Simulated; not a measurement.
Relaxed-ion elastic tensor of SnS2 (CdI2 type, P-3m1) in GPa (Voigt order), DFT-r²SCAN+D4 with PAW potentials; density 4.35 g/cm³, 23.27 Å³ per atom.

```
 134  35.0   9.7  -0.7   0.0   0.0
35.0   134   9.7   0.7   0.0   0.0
 9.7   9.7  25.1   0.0   0.0   0.0
-0.7   0.7   0.0   8.2   0.0   0.0
 0.0   0.0   0.0   0.0   8.2  -0.7
 0.0   0.0   0.0   0.0  -0.7  49.4
```

**Question.** Is the crystal mechanically stable?

**Answer.** Yes: the smallest eigenvalue of C is 8.2 GPa.

**Question.** Work out the Voigt, Reuss and Hill averages.

**Answer.** K_V = 44.6, K_R = 22.5, K_H = 33.5; G_V = 29.1, G_R = 14.3, G_H = 21.7 GPa.

**Question.** Give Young's modulus, Poisson's ratio, Pugh's ratio and the universal anisotropy index.

**Answer.** E = 9KG/(3K + G) = 53.5 GPa; ν = 0.23; K/G = 1.55 (brittle by the Pugh limit of 1.75); A_U = 5G_V/G_R + K_V/K_R − 6 = 6.13.

**Question.** Estimate the sound speeds and the Debye temperature.

**Answer.** v_l = √((K + 4G/3)/ρ) = 3790 m/s, v_t = √(G/ρ) = 2230 m/s, mean 2470 m/s; Θ = (h/k)(3n/4πV)^(1/3) v_m = 258 K.

**Question.** Solve the Christoffel equation for the three sound speeds along x, y, z.

**Answer.** Eigenvalues of C_ijkl n_j n_l equal ρv². In km/s, slowest first: x 1.38, 3.37, 5.54; y 1.38, 3.37, 5.54; z 1.38, 1.38, 2.40.

**Question.** How much does each axis shrink under pressure?

**Answer.** Linear compressibilities β_i = Σ_j S_ij (j = 1 to 3): x 3.8, y 3.8, z 37 per TPa.

Symmetry was held in the r²SCAN+D4 relaxation; of distortions, only those at the zone centre were tested. Spin–orbit coupling is left out wherever it is not named.

Potentials: the later of the program's two PAW sets.
